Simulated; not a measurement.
According to the unnamed program at the PBE level (PAW), MgRh in the CsCl type structure (Pm-3m) relaxes to a = 3.122 Å. Against the elements it lies at -42 kJ/mol of atoms, with no fitted shifts.

Electronic character: metallic (no gap).

The workflow started from a Materials Project entry (that database holds measured and hypothetical structures alike); the Crystallography Open Database files this formula in space group No. 221, but the cells were not matched. Its standing as an ambient phase is unchecked. The PBE relaxation kept the symmetry of its start; whether a distortion lowers the energy is not shown. No spin polarisation was allowed. The references are the lowest solids computed at this level, not always the standard phases. Spin–orbit coupling is left out wherever it is not named.

Potentials: the later of the program's two PAW sets.
